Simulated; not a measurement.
The relaxed structure here is a generated cell of Si2W: the first start was made by placing the elements on the sites of a structure type, and the end was not matched to a known phase here, so it may be hypothetical. Known forms of Si2W include space group No. 139.

The end point of a relaxation of Si2W. Space group P2₁/m (No. 11). Calculation: r2SCAN (plane waves to 500 eV, PAW, scalar-relativistic).

```xyz
6
Lattice="4.6569 0.0000 0.0000 0.0000 3.3234 0.0000 -0.8976 0.0000 6.0314" Properties=species:S:1:pos:R:3 pbc="T T T"
W      3.0139     0.8308     3.3592
W      0.7455     2.4925     2.6722
Si     2.3082     2.4925     5.0339
Si     1.4512     0.8308     0.9975
Si     3.3124     2.4925     1.3627
Si     0.4469     0.8308     4.6687
```

* **Volume per atom**: 15.56 Å³
* **Density**: 8.54 g/cm³
* **Band gap**: zero (metallic)
* **Density of states at the Fermi level**: about 0.12 states/eV/atom (0.05 eV Fermi–Dirac broadening, 10×14×8 k-mesh)
* **Shortest distances**: Si–Si 2.36 Å; Si–W 2.46 Å; W–W 2.89 Å
* **k-mesh**: 10×14×8

Band energies at high-symmetry points (eV from the Fermi level; labels of this space group; no spin-orbit coupling), from −5 eV up to 2.4 eV:

| point | energies |
|---|---|
| Γ | -4.98 -4.36 -3.80 -2.83 -2.57 -1.97 -1.80 -0.83 -0.45 -0.26 1.09 1.70 |
| Z | -4.22 -4.22 -3.63 -3.63 -2.60 -2.60 -1.78 -1.78 1.86 1.86 2.20 2.20 |
| D | -4.01 -4.01 -3.61 -3.61 -2.76 -2.76 -1.34 -1.34 0.89 0.89 |
| B | -4.54 -3.28 -2.97 -2.63 -2.51 -1.02 -0.50 -0.06 0.98 1.15 1.60 2.25 |
| A | -4.91 -4.47 -3.43 -3.37 -3.13 -2.46 -1.96 -0.84 -0.45 0.63 0.71 1.02 1.87 1.96 2.12 |
| E | -4.22 -4.22 -2.77 -2.77 -1.16 -1.16 1.33 1.33 |
| C2 | -4.07 -4.07 -3.72 -3.72 -3.00 -3.00 -0.79 -0.79 1.22 1.22 2.19 2.19 |
| Y2 | -3.00 -2.83 -2.72 -2.25 -2.06 -1.29 -1.06 0.34 0.50 1.05 1.38 2.25 |

No spin polarisation in the result.

The run could not lose the symmetry of its start: the end is stationary, and may be a saddle point rather than a minimum.
